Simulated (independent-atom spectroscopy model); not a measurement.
Simulated ion backscattering from a thin film (Rutherford cross sections with L'Ecuyer screening, mean atomic weights, no energy loss or resonances); ideal resolution, and atoms about as light as the ion give no peak. Conditions: 0.1 MeV ¹H ions, scattering angle 170°.

Question: Which composition gives this spectrum?

```
energy (keV)  relative intensity
        86.2                 5.8
        93.4                 8.1
        97.7               100.0
```

In this model the signal per atom, relative to the largest, is 0.0385 for the peak at 86.2, 0.162 for the peak at 93.4, 1.00 for the peak at 97.7.

A. Lu₂AlCo₃
B. LuAlCo
C. Lu₂Al₃Co₂
D. Lu₂Al₃Co

Answer: D. Assignments: 86.2 Al, 93.4 Co, 97.7 Lu. Intensity over signal per atom gives Al 5.8/0.0385 ≈ 150, Co 8.1/0.162 ≈ 50, Lu 100.0/1.00 ≈ 100, in the ratio 3 : 1 : 2.
